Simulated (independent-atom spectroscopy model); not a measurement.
# Photoelectron survey of Cs₃BiSe₃

Material: Cs₃BiSe₃, density 4.54 g/cm³ (from a DFT-relaxed cell). Simulated without chemical shifts from Dirac-Slater cross sections, dipole angular factors and TPP-2M paths; analyser transmission is flat. The TPP-2M gap parameter is set to 0, which shortens the paths if the solid is an insulator. Listed are full shells bound by more than 14 eV, with kinetic energy above 150 eV and area above 1 % of the strongest (a doublet is listed only if both partners pass the cuts on binding and kinetic energy, and then whole if its stronger partner passes 1 %); Auger lines and the 2s levels of N, O and F are left out, and shallow levels are bands in real solids.

Conditions: photon energy 1486.7 eV, 45° between source and analyser.

| binding energy (eV) | assignment | relative intensity |
| --- | --- | --- |
| 22.7 | Cs 5s | 1.1 |
| 23.8 | Bi 5d5/2 | 4.0 |
| 26.9 | Bi 5d3/2 | 2.9 |
| 54.6 | Se 3d5/2 | 9.4 |
| 55.5 | Se 3d3/2 | 6.4 |
| 77.5 | Cs 4d5/2 | 20.6 |
| 79.8 | Cs 4d3/2 | 14.3 |
| 92.6 | Bi 5p3/2 | 3.0 |
| 119.0 | Bi 5p1/2 | 1.1 |
| 157.0 | Bi 4f7/2 | 30.5 |
| 159.3 | Bi 5s | 1.1 |
| 160.7 | Se 3p3/2 | 18.2 |
| 161.3 | Cs 4p3/2 | 15.3 |
| 162.3 | Bi 4f5/2 | 23.9 |
| 166.5 | Se 3p1/2 | 9.5 |
| 172.4 | Cs 4p1/2 | 7.5 |
| 229.6 | Se 3s | 7.9 |
| 232.3 | Cs 4s | 5.9 |
| 440.1 | Bi 4d5/2 | 24.4 |
| 464.0 | Bi 4d3/2 | 16.6 |
| 678.8 | Bi 4p3/2 | 9.6 |
| 726.6 | Cs 3d5/2 | 100.0 |
| 740.5 | Cs 3d3/2 | 68.4 |
| 805.2 | Bi 4p1/2 | 2.7 |
| 939.0 | Bi 4s | 2.0 |
| 1003.0 | Cs 3p3/2 | 34.3 |
| 1071.0 | Cs 3p1/2 | 14.5 |
| 1211.0 | Cs 3s | 7.0 |

Task: How do the shares of the listed intensity compare with the atomic fractions?

Result: Cs: 62.5 % of the intensity, 42.9 % of the atoms; Bi: 26.4 % of the intensity, 14.3 % of the atoms; Se: 11.1 % of the intensity, 42.9 % of the atoms. Subshell cross sections and mean free paths differ from peak to peak.
